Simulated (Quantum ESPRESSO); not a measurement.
**Quadrupole interaction in MgH₂**

```yaml
crystal:
  lattice:
    - [4.72194, 0.00000, 0.00000]
    - [0.00000, 9.30579, 0.00000]
    - [0.00000, 0.00000, 4.87029]
  atoms:
    - { symbol: Mg, position: [0.27482, 0.11781, 0.02862] }
    - { symbol: Mg, position: [0.72518, 0.88219, 0.97138] }
    - { symbol: Mg, position: [0.22518, 0.88219, 0.52862] }
    - { symbol: Mg, position: [0.77482, 0.11781, 0.47138] }
    - { symbol: Mg, position: [0.77482, 0.38219, 0.97138] }
    - { symbol: Mg, position: [0.22518, 0.61781, 0.02862] }
    - { symbol: Mg, position: [0.72518, 0.61781, 0.47138] }
    - { symbol: Mg, position: [0.27482, 0.38219, 0.52862] }
    - { symbol: H, position: [0.51142, 0.47476, 0.24222] }
    - { symbol: H, position: [0.48858, 0.52524, 0.75778] }
    - { symbol: H, position: [0.98858, 0.52524, 0.74222] }
    - { symbol: H, position: [0.01142, 0.47476, 0.25778] }
    - { symbol: H, position: [0.01142, 0.02524, 0.75778] }
    - { symbol: H, position: [0.98858, 0.97476, 0.24222] }
    - { symbol: H, position: [0.48858, 0.97476, 0.25778] }
    - { symbol: H, position: [0.51142, 0.02524, 0.74222] }
    - { symbol: H, position: [0.33626, 0.70384, 0.37765] }
    - { symbol: H, position: [0.66374, 0.29616, 0.62235] }
    - { symbol: H, position: [0.16374, 0.29616, 0.87765] }
    - { symbol: H, position: [0.83626, 0.70384, 0.12235] }
    - { symbol: H, position: [0.83626, 0.79616, 0.62235] }
    - { symbol: H, position: [0.16374, 0.20384, 0.37765] }
    - { symbol: H, position: [0.66374, 0.20384, 0.12235] }
    - { symbol: H, position: [0.33626, 0.79616, 0.87765] }
```
The geometry is a computed Materials Project entry, not a measured one. It is MgH2 in Pbca; whether this form has been observed was not checked. Stability against distortions was not tested.

Computed: field gradients by the PAW reconstruction of the field gradient on a scalar-relativistic PBE ground state (a modified build of Quantum ESPRESSO, JTH datasets), 30 Ha, k-mesh 5×3×5 through Γ.

| site | site symmetry | Vzz (a.u.) | η_Q | ∣C_Q∣ (MHz) |
|---|---|---|---|---|
| Mg (atoms 1, 2, 3, 4, 5, 6, …) | 1 | 0.099 | 0.20 | 4.61 (²⁵Mg) |
| H1 (atoms 9, 10, 11, 12, 13, 14, …) | 1 | 0.022 | 0.72 | 0.014 (²H) |
| H2 (atoms 17, 18, 19, 20, 21, 22, …) | 1 | -0.049 | 0.86 | 0.033 (²H) |

Quadrupole moments taken as inputs (sizes, barn, from the tables of PySCF and pymatgen): ²⁵Mg 0.199, ²H 0.00286.

Convention: |Vzz| is the largest principal value, η_Q = (Vxx − Vyy)/Vzz, |C_Q| = |eQVzz/h|. Cores are frozen. Against all-electron runs on small test molecules, this scheme's |Vzz| missed by −3 to +1 % on H. Mg had no test against all-electron runs. Static lattice: thermal averaging is not included.
